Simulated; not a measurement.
GdBPd3 (cubic perovskite, Pm-3m) at seven volumes, r²SCAN in a plane-wave PAW code, scaled uniformly. One row is withheld.

```json
[
 {"V (Å³/atom)": "14.568", "P (GPa)": "17.63"},
 {"V (Å³/atom)": "15.048", "P (GPa)": "10.73"},
 {"V (Å³/atom)": "15.529", "P (GPa)": "4.91"},
 {"V (Å³/atom)": "16.009", "P (GPa)": "0.00"},
 {"V (Å³/atom)": "16.489", "P (GPa)": "?"},
 {"V (Å³/atom)": "16.969", "P (GPa)": "-7.63"},
 {"V (Å³/atom)": "17.450", "P (GPa)": "-10.57"}
]
```

**Question.** Fit the shown pressures and predict the withheld one.

**Answer.** P = (3/2)B₀(x^(7/2) − x^(5/2))[1 + (3/4)(B′ − 4)(x − 1)] with x = (V₀/V)^(2/3). Least squares on the six rows gives V₀ = 16.009 Å³/atom, B₀ = 150 GPa, B′ = 4.66. At V = 16.489, x = 0.9805 and P = -4.14 GPa. The run itself gave -4.14 GPa.

The workflow started from an entry of the Crystallography Open Database (COD). Its standing as an ambient phase is unchecked. The r²SCAN relaxation kept the symmetry of its start; whether a distortion lowers the energy is not shown. Magnetic state: ferromagnetic, the only order run, not a proven ground state. The 4f shell is in the valence, and the state reached may lie above the lowest one. Other orbital occupations within this spin state were not tried. No Hubbard U is applied. Spin–orbit coupling is left out wherever it is not named.

Potentials: the later of the program's two PAW sets.
